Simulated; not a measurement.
A run. Input:

Input:
```yaml
crystal:
  lattice:
    - [3.4873748877, 0.0, 0.0]
    - [0.0, 4.6609064438, 0.0]
    - [0.0, 0.0, 8.3726941627]
  atoms:
    - { symbol: Cr, position: [0.5, 0.0, 0.8784674418] }
    - { symbol: Cr, position: [0.0, 0.5, 0.1215325582] }
    - { symbol: S, position: [0.5, 0.5, 0.9325152521] }
    - { symbol: S, position: [0.0, 0.0, 0.0674847479] }
    - { symbol: Br, position: [0.0, 0.0, 0.666612962] }
    - { symbol: Br, position: [0.5, 0.5, 0.333387038] }
    # started spin-polarised (site moments not shown); ended ferromagnetic
kpoints:
  mp_grid: { grid: [8, 6, 4] }
  band_path:
    path:
      - [[0.0, 0.0, 0.0], [0.5, 0.0, 0.0], [0.5, 0.5, 0.0], [0.0, 0.5, 0.0], [0.0, 0.0, 0.0], [0.0, 0.0, 0.5], [0.5, 0.0, 0.5], [0.5, 0.5, 0.5], [0.0, 0.5, 0.5], [0.0, 0.0, 0.5]]  # Γ-X-S-Y-Γ-Z-U-R-T-Z
      - [[0.5, 0.0, 0.0], [0.5, 0.0, 0.5]]  # X-U
      - [[0.0, 0.5, 0.0], [0.0, 0.5, 0.5]]  # Y-T
      - [[0.5, 0.5, 0.0], [0.5, 0.5, 0.5]]  # S-R
      - [VBM, CBM]
    npoints: 9
basis: { xc_grid: 2 }
hamiltonian:
  xc: pbesol
  pseudopotentials: { kind: paw }
magnetization: { spin_polarized: true }
scf:
  n_extra_bands: 16
  convergence: { dr2_threshold: 0.0000000001 }
  occupations: { method: gaussian, width: 0.02 }
checkpoint: { write: static.run }
output:
  forces: true
  stress: true
  eigenvalues: true
  cutoff_correction: 700 eV
  dos:
    e_range: [-15.0, 12.0]
    de: 0.05
    nscf_kmesh: { grid: [12, 9, 5] }
    projected: { site_lists: { cell: [Br, Cr, S] } }
```

Output (shortened):

```
Pseudopotential: Cr, paw, valence charge 14
Pseudopotential: S, paw, valence charge 6
Pseudopotential: Br, paw, valence charge 7
Functional definition: PBEsol
Crystal: 6 atoms, lattice volume = 136.093 Å³
Basis set: ecut = 420 eV, 2639 PW (Γ), exchange–correlation on 48×64×120 points (8 copies of the dense FFT grid, shifted against one another)
Bands: 43, of which v1, the nominal top of the filled ones, is band 27 counted from 1 (26 counted from 0)
Symmetry: 8 space group operations
Space group: Pmmn (ITA 59), of the structure as read, at distance tolerance 5.1e-5 Å
k-points: 60 of 192
SCF iter   1: F=—  HF=-13948.699386 eV  |F-HF|=—  |Δ(HF+E_count)|=         —  Δρ=3.52e-2 (↑3.52e-2 ↓2.84e-2)  dr2=2.76e1  dr2_m=2.82e-1  M=5.928 μB ∫|m|=6.209 μB  β_m=0.30  ethr=3.10e-3  ⟨swp⟩=9.0  Hψ=27538  notcnv=0  defer=30
Mixer restart at iter 1: flushing history
preconditioner: auto → Kerker (q_TF=auto, 2.339 Å⁻¹)
spin=Collinear: Kerker preconditioning applied to the charge; magnetization (m = ρ↑ − ρ↓) channel mixes plain (no charge-response kernel on spin).
SCF iter   2: F=—  HF=-13948.245078 eV  |F-HF|=—  |Δ(HF+E_count)|=   4.54e-1  Δρ=2.61e-2 (↑2.61e-2 ↓2.27e-2)  dr2=2.06e1  dr2_m=1.52e-1  M=5.958 μB ∫|m|=6.263 μB  β_m=0.62  ethr=3.10e-3  ⟨swp⟩=2.0  Hψ=6973  notcnv=0  defer=1059
SCF iter   3: F=—  HF=-13945.230221 eV  |F-HF|=—  |Δ(HF+E_count)|=    3.01e0  Δρ=1.07e-2 (↑1.07e-2 ↓1.02e-2)  dr2=2.46e0  dr2_m=2.93e-2  M=6.000 μB ∫|m|=6.509 μB  β_m=0.69  ethr=3.10e-3  ⟨swp⟩=3.1  Hψ=9273  notcnv=0  defer=1060
SCF iter   4: F=—  HF=-13945.347596 eV  |F-HF|=—  |Δ(HF+E_count)|=   1.17e-1  Δρ=8.18e-3 (↑8.18e-3 ↓7.19e-3)  dr2=6.59e-1  dr2_m=3.53e-3  M=6.000 μB ∫|m|=6.494 μB  β_m=0.79  ethr=3.10e-3  ⟨swp⟩=2.1  Hψ=7032  notcnv=0  defer=1041
SCF iter   5: F=—  HF=-13945.520363 eV  |F-HF|=—  |Δ(HF+E_count)|=   1.73e-1  Δρ=6.16e-3 (↑6.16e-3 ↓2.90e-3)  dr2=2.20e-1  dr2_m=6.46e-3  M=6.000 μB ∫|m|=6.558 μB  β_m=0.89  ethr=1.22e-3  ⟨swp⟩=2.0  Hψ=8312  notcnv=0  defer=1046
SCF iter   6: F=—  HF=-13945.519988 eV  |F-HF|=—  |Δ(HF+E_count)|=   3.75e-4  Δρ=1.67e-3 (↑1.15e-3 ↓1.67e-3)  dr2=2.63e-2  dr2_m=8.20e-4  M=6.000 μB ∫|m|=6.553 μB  β_m=0.95  ethr=4.07e-4  ⟨swp⟩=2.4  Hψ=7670  notcnv=0  defer=1080
SCF iter   7: F=—  HF=-13945.527563 eV  |F-HF|=—  |Δ(HF+E_count)|=   7.57e-3  Δρ=1.23e-3 (↑1.23e-3 ↓5.53e-4)  dr2=6.62e-3  dr2_m=2.37e-4  M=6.000 μB ∫|m|=6.541 μB  β_m=0.97  ethr=4.88e-5  ⟨swp⟩=2.0  Hψ=7746  notcnv=0  defer=1080
SCF iter   8: F=—  HF=-13945.530124 eV  |F-HF|=—  |Δ(HF+E_count)|=   2.56e-3  Δρ=2.20e-4 (↑2.20e-4 ↓1.95e-4)  dr2=7.49e-4  dr2_m=4.57e-6  M=6.000 μB ∫|m|=6.544 μB  β_m=0.99  ethr=1.23e-5  ⟨swp⟩=2.0  Hψ=7720  notcnv=0  defer=1080
SCF iter  17: F=-13945.530681 eV  HF=-13945.530681 eV  |F-HF|=3.64e-12  |Δ(HF+E_count)|=  5.28e-11  Δρ=3.44e-8 (↑3.44e-8 ↓3.01e-8)  dr2=1.46e-11  dr2_m=9.72e-14  M=6.000 μB ∫|m|=6.545 μB  ethr=1.00e-12  ⟨swp⟩=12.2  Hψ=30557  notcnv=0
SCF 1 converged in 17 iterations: F = -13945.530681 eV  dr2 = 1.46e-11
NSCF: frozen V_eff on 64 k-points
NSCF: frozen V_eff on 64 k-points
NSCF: frozen V_eff on 18 k-points
NSCF: frozen V_eff on 14 k-points
NSCF: frozen V_eff on 31 k-points
NSCF: frozen V_eff on 30 k-points
NSCF: frozen V_eff on 18 k-points
NSCF: frozen V_eff on 30 k-points
NSCF: frozen V_eff on 5 k-points
NSCF: frozen V_eff on 6 k-points
NSCF: frozen V_eff on 6 k-points
NSCF: frozen V_eff on 122 k-points
NSCF: frozen V_eff on 105 k-points
SCF converged after 17 iterations
Magnetization: 6.0000 μB (30.0000 up, 24.0000 down)
Absolute magnetization: 6.5417 μB (∫|ρ↑−ρ↓|, with the PAW one-centre terms)
Spin contamination: 0.1110 ħ² per cell (⟨S²⟩ above its minimum at these occupations)
Per-site moments (μB) at R_I (Å): [(2.6458020759175436, 0.9713493314329876), (2.6458020759175436, 0.9713493314329879), (-0.08070096091617637, 0.9713493314329879), (-0.08070096091617672, 0.9713493314329876), (0.02009900098103093, 1.0260216474285642), …
Free energy (F): -13945.530681 eV
Harris-Foulkes:  -13945.530681 eV  (|F-HF|=3.64e-12)
Internal energy: -13945.530681 eV  (E = F + TS)
E sigma→0 (E₀):  -13945.530681 eV
Estimated correction to a cutoff of 700 eV: -0.007625 eV
Fermi energy:    6.306734 eV
--- Per-component energies (eV) ---
  E_band       = -667.627826
  E_kinetic    = 1164.959427
  E_local      = -6865.001966  (includes V_loc(G=0)·N_el)
  E_nonlocal   = 364.927158
  E_hartree    = 2959.178960
  E_xc         = -990.692263
  E_vxc        = -735.097873  (∫ρ·V_xc dr)
  E_paw        = -7912.815962  (= ΣΔE_a)
  E_vpaw       = -515.773044  (= ΣTr[D̂ρ^β])
  E_aug_tail   = 0.000737  (compensation charges beyond the density's cutoff)
  E_ewald      = -2666.715210
  E_core_change = 0.628438  (= ΣΔE_core)
  E_smearing   =  0.000000  (= −TS)
  E_closure    =  0.000000  (closes the sum)
  Σ components = -13945.530681   (vs F -13945.530681, Δ=0.00e0)
  [band-id]    e_kinetic+e_local+e_nonlocal+2·e_hartree+e_vxc+e_vpaw+e_augmentation_tail = -667.627641   (vs E_band -667.627826, Δ=1.84e-4)
--- Forces (eV/Å), atoms counted from 1 ---
  atom   1  Cr     0.00000000     0.00000000    -0.00009403
  atom   2  Cr     0.00000000     0.00000000     0.00009403
  atom   3  S      0.00000000     0.00000000    -0.00014538
  atom   4  S      0.00000000     0.00000000     0.00014538
  atom   5  Br     0.00000000     0.00000000    -0.00005925
  atom   6  Br     0.00000000     0.00000000     0.00005925
  max |Σ_I F_I| component: 0.00e0 eV/Å
--- Stress (GPa, compression-positive) ---
        0.001140       0.000000       0.000000
        0.000000      -0.003022       0.000000
        0.000000       0.000000       0.001576
  P = ⅓ Tr σ = -0.0001 GPa (-0.001 kbar)
--- Band table (eV; the first three rows and the last of 120) ---
  k-point 0 ↑: bands = ["-66.5105", "-66.5089", "-38.0174", "-38.0046", "-37.9943", "-37.9843", "-37.9534", "-37.9473", "-9.2373", "-8.8851", "-7.9090", "-6.1042", "0.2001", "0.7254", "1.4172", "2.0410", "2.7860", "2.9549", "3.0155", "3.1030", "3.7510", …
  k-point 1 ↑: bands = ["-66.5105", "-66.5089", "-38.0174", "-38.0046", "-37.9943", "-37.9843", "-37.9534", "-37.9473", "-9.1966", "-8.9454", "-7.8871", "-6.1041", "0.2012", "0.6123", "1.5744", "2.0442", "2.7636", "2.8680", "3.1217", "3.2023", "3.8006", …
  k-point 2 ↑: bands = ["-66.5105", "-66.5089", "-38.0174", "-38.0046", "-37.9943", "-37.9843", "-37.9534", "-37.9473", "-9.1156", "-9.0447", "-7.8663", "-6.1041", "0.2022", "0.5279", "1.6986", "2.0476", "2.7424", "2.8161", "3.2670", "3.3629", "3.7263", …
  k-point 59 ↓: bands = ["-63.5960", "-63.5960", "-35.1466", "-35.1466", "-35.1385", "-35.1385", "-35.0847", "-35.0847", "-8.4873", "-8.4873", "-6.5430", "-6.5430", "-0.0058", "-0.0058", "1.6893", "1.6893", "2.5271", "2.5271", "2.9695", "2.9695", "3.1674", …
```

Cost: around 4 core-minutes (rough) on shared cores.

The first step of the workflow began from a Materials Project structure, measured or hypothetical; the Crystallography Open Database copy checked does not list it. Whether it is the stable phase at ambient conditions was not checked. The cell was relaxed with PBEsol under the symmetry of its start; whether a distortion lowers the energy is not shown. The final state is ferromagnetic, chosen from 5 collinear starts compared on coarse meshes (ties went to the first, and starts can fall back to one state), not a proven ground state. No Hubbard U is applied. A crystal of weakly bound layers computed without a dispersion correction: the cell and the soft elastic constants depend strongly on that. Scalar-relativistic: spin–orbit coupling is off unless named, which matters more the heavier the elements.

Potentials: the later of the program's two PAW sets.

The program is a plane-wave DFT code.
